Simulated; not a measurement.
# Na₄IrO₄: computed property card

Na$_{4}$IrO$_{4}$:
```cif
data_Ir2Na8O8
_chemical_formula_sum 'Na8 Ir2 O8'
_space_group_name_H-M_alt 'P 1'
_space_group_IT_number 1
_cell_length_a 7.12221
_cell_length_b 7.12221
_cell_length_c 4.71195
_cell_angle_alpha 90.000
_cell_angle_beta 90.000
_cell_angle_gamma 90.000
loop_
_space_group_symop_operation_xyz
  'x, y, z'
loop_
_atom_site_label
_atom_site_type_symbol
_atom_site_fract_x
_atom_site_fract_y
_atom_site_fract_z
_atom_site_occupancy
Na1 Na 0.80223 0.40805 0.00000 1
Na2 Na 0.69777 0.09195 0.50000 1
Na3 Na 0.59195 0.80223 0.00000 1
Na4 Na 0.90805 0.69777 0.50000 1
Ir1 Ir 0.00000 0.00000 0.00000 1
O1 O 0.91607 0.74506 0.00000 1
O2 O 0.58393 0.75494 0.50000 1
O3 O 0.25494 0.91607 0.00000 1
O4 O 0.24506 0.58393 0.50000 1
Na5 Na 0.30223 0.90805 0.50000 1
Na6 Na 0.19777 0.59195 0.00000 1
Na7 Na 0.09195 0.30223 0.50000 1
Na8 Na 0.40805 0.19777 0.00000 1
Ir2 Ir 0.50000 0.50000 0.50000 1
O5 O 0.41607 0.24506 0.50000 1
O6 O 0.08393 0.25494 0.00000 1
O7 O 0.75494 0.41607 0.50000 1
O8 O 0.74506 0.08393 0.00000 1
```
The run is spin-polarised; directions of the spins, atom by atom: 0 0 0 0 ↑ ↑ ↓ ↑ ↓ 0 0 0 0 ↓ ↓ ↑ ↓ ↑.

Space group I4/m (No. 87); conventional cell a = b = 7.122 Å, c = 4.712 Å, α = β = γ = 90.00°.

Method: DFT-PBEsol with PAW potentials. Geometry: relaxed at this level of theory. Other levels are named where they apply.

### Cell and energy

```
Item                                                           Value
-----------------------------------------------------  -------------
Volume per atom                                             13.28 Å³
Density                                                   4.84 g/cm³
Formation energy from the elements (no fitted shifts)  -1.24 eV/atom
```

### Electronic structure

```
Item                                                    Result
-----------------------  -------------------------------------
Band gap                 0.39 eV (smallest direct gap 0.41 eV)
Valence-band maximum                                      at A
Conduction-band minimum            at R (2 equivalent valleys)
```

### Magnetism

```
Property                    Value
--------------  -----------------
Magnetic order  antiferromagnetic
Net moment       0.00 μB per atom
```

### Mechanics

```
Quantity                                                                       Value
--------------------------------------------  --------------------------------------
Bulk modulus (Birch–Murnaghan fit)                                          443 kbar
Pressure derivative B′                                                           8.6
Mechanical stability                          stable (all eigenvalues of C positive)
Hill bulk and shear moduli                                         47.7 and 25.5 GPa
Young's modulus                                                             64.9 GPa
Poisson's ratio                                                                 0.27
Debye temperature from the elastic constants                                   321 K
```

### Charges

```
Property                              Result
-------------  -----------------------------
Bader charges  Na +0.85, Ir +1.16, O -1.14 e
```

The first step of the workflow began from a Materials Project structure, measured or hypothetical; the Crystallography Open Database copy checked does not list it. Whether it is the stable phase at ambient conditions was not checked. Symmetry was held in the PBEsol relaxation, as lowered by the spin order; its stability against distortions is not shown here. Magnetic state: antiferromagnetic, chosen from 5 collinear starts compared on coarse meshes (ties went to the first, and starts can fall back to one state), not a proven ground state. No Hubbard U is applied. Point labels and valley counts follow the cell and symmetry of the run, lower than the named group. The references are the lowest solids computed at this level, not always the standard phases (solids in place of the gases). Spin–orbit coupling is left out wherever it is not named.

Potentials: the later of the program's two PAW sets.
